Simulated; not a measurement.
Space group P4/mmm (No. 123); a = b = 2.984 Å, c = 4.187 Å, α = β = γ = 90.00°

```tsv
atom	site	symmetry	x	y	z
W	1a	4/mmm	0.0000	0.0000	0.0000
W	1d	4/mmm	0.5000	0.5000	0.5000
N	1c	4/mmm	0.5000	0.5000	0.0000
```

Task: Which lines does a powder of this crystal give with Cu Kα1 radiation (λ = 1.54056 Å)?

Result: Simulated powder pattern, Cu Kα1, λ = 1.54056 Å (kinematic, ideal powder, no thermal factors, no anomalous dispersion; the 30 strongest lines at most, above 1 %, up to 2θ = 90°):

| 2θ (°) | d (Å) | I/Imax (%) | hkl |
|---|---|---|---|
| 36.96 | 2.430 | 100 | (101) |
| 42.82 | 2.110 | 39 | (110) |
| 43.18 | 2.094 | 19 | (002) |
| 62.16 | 1.492 | 13 | (200) |
| 62.43 | 1.486 | 26 | (112) |
| 74.57 | 1.272 | 28 | (211) |
| 75.07 | 1.264 | 14 | (103) |
| 78.68 | 1.215 | 13 | (202) |

Relaxed structure: PBE, not spin-polarised, no dispersion term. This is a model phase: the elements were set into a structure type, and it need not exist. By spglib and pymatgen, symprec 0.01 Å.
